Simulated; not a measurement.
## Li3Ac

The computed numbers are results of PBEsol, scalar-relativistic (no spin polarisation) in a plane-wave PAW code at 600 eV, Γ-centred 10×10×10 mesh, 0.05 eV Gaussian smearing. The datasets are the program's generated set soft_2.

```
Ac Li
1.0
    -2.36133    2.36133    4.86431
     2.36133   -2.36133    4.86431
     2.36133    2.36133   -4.86431
Ac Li
1 3
Cartesian
  0.0000 0.0000 0.0000
  0.0000 2.3613 2.4322
  2.3613 0.0000 2.4322
  0.0000 0.0000 4.8643
```

The chain of runs began from a structure of the Materials Project database, expanded in volume; all values here are this work's own. Such entries can be computed or ordered models and not known phases.

At this volume the pressure is -0.05 GPa.

The cell has space group I4/mmm (read at 0.01 Å). In it the stress is -0.06, -0.06, -0.05, 0.00, 0.00, 0.00 GPa and the largest force component 0.000 eV/Å. Each change below starts from this cell, without further relaxation. Stress is in GPa, positive in compression, in the order xx, yy, zz, yz, xz, xy; energies are counted from the cell above and are free energies with the smearing's entropy, which match forces and stress in a metal.

Q: One atom was moved along a Cartesian axis, and these forces appeared. Which atom, and about how far?
| atom | Fx (eV/Å) | Fy | Fz |
| --- | --- | --- | --- |
| Ac1 | 0.014 | 0.000 | 0.000 |
| Li2 | 0.005 | 0.000 | 0.000 |
| Li3 | -0.022 | 0.000 | 0.000 |
| Li4 | 0.003 | 0.000 | 0.000 |

A: Atom 3 (Li) is moved by 0.02 Å along x; the energy changes by 0.2 meV per cell.

Q: A single strain component, atoms carried along, gave the stress -0.67, -0.51, -0.42, 0.00, 0.00, 0.00. Which component, and about how large?

A: An engineering strain of 3 % in xx; the energy changes by 7.5 meV per cell.

Spin–orbit coupling, which matters for such heavy elements, is left out.

Time and hardware: 3 timed runs behind this (PBEsol single point; inputs of 4 atoms) took 11 to 27 s of wall time each, on 4 threads (processor not recorded). The program was a development build.
